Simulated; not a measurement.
## TiO2: stiffness from a series of strains

```
CELL_PARAMETERS angstrom
-1.89250 1.89250 4.75700
1.89250 -1.89250 4.75700
1.89250 1.89250 -4.75700
ATOMIC_POSITIONS crystal
Ti 0.00000 0.00000 0.00000
Ti 0.75000 0.25000 0.50000
O 0.20660 0.20660 0.00000
O 0.95660 0.45660 0.50000
O 0.54340 0.04340 0.50000
O 0.79340 0.79340 0.00000
```

Atoms are numbered in the order listed.

The cell comes from COD entry 9009086, which wasn't checked; take it as a given geometry.

Level of theory: DFT, LDA, all-electron LAPW, scalar-relativistic.

The runs use a Γ-centred 13×13×13 k mesh, Fermi–Dirac smearing of 0.08 eV, basis error target 1 meV/atom, no spin polarisation.

The strain is applied along the Cartesian axes of the cell as listed (the other components stay zero). Fractional coordinates are held (clamped ions).

σ is the change of stress from the unstrained cell, whose pressure is -5.75 GPa (positive in compression); in σ tension is positive, so slopes are stress–strain coefficients at that pressure.

Only quantities that a quadratic follows smoothly over the whole series are listed; rougher ones are left out.

| εzz | σzz (GPa) | σxx (GPa) |
| --- | --- | --- |
| -0.0300 | -14.78 | -4.36 |
| -0.0200 | -9.29 | -2.85 |
| -0.0100 | -4.38 | -1.39 |
| 0.0000 | 0.00 | 0.00 |
| 0.0200 | 7.37 | 2.61 |
| 0.0300 | 10.44 | 3.83 |

**Question.** Fit the series and read off the stiffness at zero strain.

**Answer.** Least-squares fits y = p0 + p1 x + p2 x² to the rows give σzz (GPa): p1 = 419, p2 = -2400; σxx (GPa): p1 = 136, p2 = -300. So C33 = 419 GPa and C13 = 136 GPa, for these axes.

**Question.** One run, at εzz = 0.0100, is withheld. Predict its row.

**Answer.** The fits give 3.97, 1.34; the run gave 3.90, 1.33.

Time and hardware: 7 timed runs behind this (inputs of 6 atoms) took 80 s to 3.3 min of wall time each (median 88 s), on 2 threads of Arm Neoverse V1 or Intel Xeon 6975P-C (Granite Rapids). Launch command: `dft run input.yaml --threads 2 --pin off --max-ram 8192MiB --backend cpu --events-out ev --progress --plain --runs-dir out`. The hosts were shared, and the program was a development build.
